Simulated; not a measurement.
## Energy against volume for LaBi (rock salt)

LaBi (rock salt), conventional cell a = 6.661 Å, b = 6.661 Å, c = 6.661 Å, α = 90.00°, β = 90.00°, γ = 90.00°. The calculation uses the primitive cell of 2 atoms, to which meshes and values per cell refer.

Equation-of-state scan: isotropic scaling of the cell above, V₀ being its volume. Symmetry pins the atoms to their sites.

The numbers are results of PBE (plane waves to 420 eV, PAW, scalar-relativistic), not measurements. k mesh 12×12×12 (Γ-centred), Fermi-Dirac smearing 0.05 eV. Energies are smeared free energies. Stress and pressure are positive under compression. LaBi is run without spin polarisation. LaBi was relaxed with its symmetry unable to fall. Spin-orbit coupling is left out, though Bi is heavy. The zero of ΔE is the relaxed starting cell.

```tsv
a (Å)	ΔE (kJ/mol of atoms)	P (GPa)
6.4310	6.3	6.2
6.4900	3.4	4.3
6.5479	1.4	2.7
6.6048	0.3	1.3
6.6608	0.0	0.0
6.7159	0.3	-1.1
6.7700	1.2	-2.1
6.8233	2.6	-2.9
6.8758	4.4	-3.7
```

Key numbers:

* **Pressure at the smallest volume**: 6.2 GPa
* **Energy cost of the largest compression**: 65 meV/atom
* **Energy cost of the largest expansion**: 46 meV/atom
* **Bulk modulus B₀ (third-order Birch-Murnaghan fit)**: 47.2 GPa
* **Pressure derivative B₀′ (fit)**: 4.3
* **Equilibrium volume of the fit**: 36.94 Å³/atom
* **Pressure for 5 % compression (fit)**: 2.7 GPa

The 9 points together took roughly 100 core-seconds.

(A scan under strain: stresses follow from slopes of the energy per volume, elastic moduli from its curvatures.)
